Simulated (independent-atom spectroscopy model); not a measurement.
Simulated: specular X-ray reflectivity by Parratt recursion with Névot-Croce roughness and Henke factors; no beam divergence or background; θ is the grazing angle of incidence, not 2θ. Photon energy 6930.3 eV (λ = 1.7890 Å).

Task: A film of IrO₂ lies on Al₂O₃ (density 3.95 g/cm³, roughness 0.19 nm). What thickness, density and surface roughness give this curve?

(θ (°), log₁₀ R): (0.070, -0.01), (0.090, -0.02), (0.110, -0.02), (0.130, -0.02), (0.150, -0.03), (0.170, -0.03), (0.190, -0.04), (0.210, -0.04), (0.230, -0.04), (0.250, -0.05), (0.270, -0.05), (0.290, -0.06), (0.310, -0.07), (0.330, -0.07), (0.350, -0.08), (0.370, -0.09), (0.390, -0.10), (0.410, -0.12), (0.430, -0.14), (0.450, -0.17), (0.470, -0.21), (0.490, -0.29), (0.510, -0.43), (0.530, -0.61), (0.550, -0.77), (0.570, -0.90), (0.590, -1.08), (0.610, -1.09), (0.630, -1.24), (0.650, -1.42), (0.670, -1.35), (0.690, -1.44), (0.710, -1.71), (0.730, -1.65), (0.750, -1.58), (0.770, -1.79), (0.790, -2.03), (0.810, -1.86), (0.830, -1.80), (0.850, -2.04), (0.870, -2.30), (0.890, -2.09), (0.910, -1.99), (0.930, -2.20), (0.950, -2.54), (0.970, -2.36), (0.990, -2.18), (1.010, -2.29), (1.030, -2.68), (1.050, -2.70), (1.070, -2.40), (1.090, -2.38), (1.110, -2.68), (1.130, -3.03), (1.150, -2.70), (1.170, -2.52), (1.190, -2.65), (1.210, -3.10), (1.230, -3.13), (1.250, -2.75)

Result: The curve was made with thickness 50.8 nm, density 11.21 g/cm³ and roughness 0.49 nm. In a fit the fringe spacing fixes the thickness, the fringe contrast, and the critical angle where the film's is the higher one, the density, and the decay at high angle the roughness. Three successive clear minima on this grid, from 1.05° to 1.23°, give λ/(2Δsin θ) ≈ 57 nm without a refraction correction.
